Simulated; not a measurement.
The cell whose phonons are given is a generated cell of Nb: the first start was made by placing the elements on the sites of a structure type, and the end was not matched to a known phase here, so it may be hypothetical. Known forms of Nb include space group No. 229.

Phonons of a relaxed structure of Nb by density-functional perturbation theory (low response-accuracy setting, no LO–TO term) at Γ and zone-boundary points with q components 0 or ½ of the primitive reciprocal vectors. Calculation: PBEsol (plane waves to 420 eV, PAW, scalar-relativistic). Γ-centred k-mesh 20×20×20, Fermi–Dirac smearing 0.05 eV. The values are rounded to 5 cm⁻¹; in metals and narrow-gap cells they move by 10 % and more with mesh and smearing.

```xyz
2
Lattice="0.0000 2.6755 4.8873 1.3640 0.0000 4.8873 1.3640 2.6755 0.0000" Properties=species:S:1:pos:R:3 pbc="T T T"
Nb     0.6820     1.3378     2.4437
Nb     0.0000     0.0000     0.0000
```

Space group Fddd (No. 70), AFLOW prototype A_oF8_70_a.

| q | wavenumbers (cm⁻¹; i marks imaginary) |
|---|---|
| Γ | 0 (×3), 20, 95, 230 |
| L (½, 0, 0) | 140 (×2), 165, 200, 220, 240 |
| Z (½, ½, 0) | 50 (×2), 75 (×2), 165 (×2) |
| Y (½, 0, ½) | 100 (×2), 155 (×2), 210 (×2) |

No instability shows at these points (nothing beyond 15i cm⁻¹, the threshold used here). Other wavevectors were not sampled, so this does not prove stability.

No spin polarisation in the result.
